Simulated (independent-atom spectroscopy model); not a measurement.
## Angle-resolved photoemission from 7.6 nm C on Si

Calculated: angle-resolved photoelectron peak ratio of a uniform film on a substrate, with effective attenuation lengths from TPP-2M inelastic mean free paths (nominal band gaps) corrected for elastic scattering by the single-scattering albedo, Dirac-Hartree-Slater cross sections, magic-angle geometry in the dipole approximation. Angles are from the surface normal. Film C (1.99 g/cm³) on Si (2.33 g/cm³), photon energy 1486.7 eV, peaks C 1s (film) and Si 2s (substrate).

Attenuation lengths: 2.89 nm for the film peak in the film, 3.16 nm for the substrate peak in the film and 2.75 nm in the substrate.

The ratio is R = R∞·[1 − exp(−d/(L_f cos θ))]/exp(−d/(L_s cos θ)), with L_f and L_s the first two lengths and R∞ = 2.181 the ratio of the bulk signals, which holds the third.

| emission angle (°) | film/substrate ratio |
| --- | --- |
| 0 | 22.3 |
| 10 | 23.2 |
| 20 | 26.4 |
| 30 | 33.2 |
| 40 | 48.5 |
| 45 | 63.5 |
| 50 | 89.9 |
| 55 | 142 |
